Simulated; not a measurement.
BaPtSb-type PaPtGe

Level of theory: DFT, PBEsol, scalar-relativistic, collinear spin; plane waves to 420 eV with PAW datasets, Γ-centred 8×8×8 mesh, 0.05 eV Gaussian smearing. The datasets are the program's generated set soft_2.

```yaml
crystal:
  lattice:
    - [4.30514, 0.00000, 0.00000]
    - [-2.15257, 3.72836, 0.00000]
    - [0.00000, 0.00000, 3.63846]
  atoms:
    - { symbol: Pa, position: [0.00000, 0.00000, 0.00000] }
    - { symbol: Pt, position: [0.66667, 0.33333, 0.50000] }
    - { symbol: Ge, position: [0.33333, 0.66667, 0.50000] }
```

The start was a prototype's sites filled with these elements, not a measured cell.

Magnetic state: non-magnetic, site spin moments none.

Cell and atoms are those of this level's equilibrium.

Path: Γ–M–K–Γ–A–L–H–A | L–M | H–K, with Γ = (0.000, 0.000, 0.000), M = (0.500, 0.000, 0.000), K = (0.333, 0.333, 0.000), A = (0.000, 0.000, 0.500), L = (0.500, 0.000, 0.500), H = (0.333, 0.333, 0.500) in reciprocal vectors of the calculation's cell.

Question: Is it a metal or an insulator, and if it has a gap, where are the band edges on this path?

Answer: A metal: bands cross the Fermi level.

Bands as a text map, energy in eV from the Fermi level (dashes), each leg drawn with the same width, + spin up, o spin down, # both:
```
  4.86 |   #              #       #  #     ####### #    # ###   #    #  #  
  4.57 | #  #####           #      # #    #   ######    #   ##   #### #    
  4.29 |   ##    #       #       #  #    #   #      #    #    ##     #     
  4.00 |######          ######  #       # ###             ## #         # # 
  3.71 |  #       ##   #   #  ##         #           #      ###       #    
  3.43 |     ## ## #### ##  # ##      ###             ##      ##        # #
  3.14 |##    ##    #  #     #  #  #####               ###      ###    #   
  2.86 | #      ##   ## #        #####                  ##                #
  2.57 |          ##   #    # #  #   #                  #               ## 
  2.29 |  #         ###    #   ##     #                                  ##
  2.00 |   #   ########   #                            #         ##      ##
  1.71 |    ###     ######        #### #                ##      #       ###
  1.43 |    ########     #       #    # ######       ## # #########   ###  
  1.14 |####      ####### ######################################   ########
  0.86 |###########################   #############  #### #################
  0.57 |  ##################      #########################################
  0.29 |       ##   ####                     ########       ############ ##
  0.00 |#---##############---#-----###-------------------#--#-----#--#---##
 -0.29 | ### ##          #### #  ##   ##   ########    ## ##    ## ##      
 -0.57 |   ##              #      ####  # #        #  # ##     #        #  
 -0.86 | ###                #  ###   ##  #        # ## ##     #    #   #   
 -1.14 |### ####           #####       #        ## #  #      #   ## # #    
 -1.43 |#       ##        #  ## #     #        #    ##      #   #          
 -1.71 | #               #  #           ########## ##  #  ##   #    ##     
 -2.00 |  #       #     #  #     #     #      #   #  #        #    #       
 -2.29 |   #       #                    ######       ##   ##          #    
 -2.57 |            #  #  #       ######     ######## ####   #     ##      
 -2.86 |    #        ##                 # # #               #          ####
        Γ      M      K      Γ      A      L      H      AL       MH      K
```

The calculation's cell holds 45 valence electrons, an odd number. Without magnetic order each band takes two, so one stays part-filled and the crystal must be a metal. (Only strong correlation, outside this picture, could make a Mott insulator of it.)

These numbers lack spin–orbit coupling. The run wasn't fully tested for a lower electronic state. The starting moments died out; a magnetic state reached from other starts isn't excluded.

Timing: a run of the calculation behind this (3 atoms in its input, 2 SCF iterations) took 36 s of wall time on 4 threads of Arm Neoverse V1. The command was `dft run input.yaml --threads 4 --pin off --max-ram 4096MiB --backend cpu --events-out ev --progress --plain --runs-dir out`. The host was shared, so the time is rough. The program was a development build.
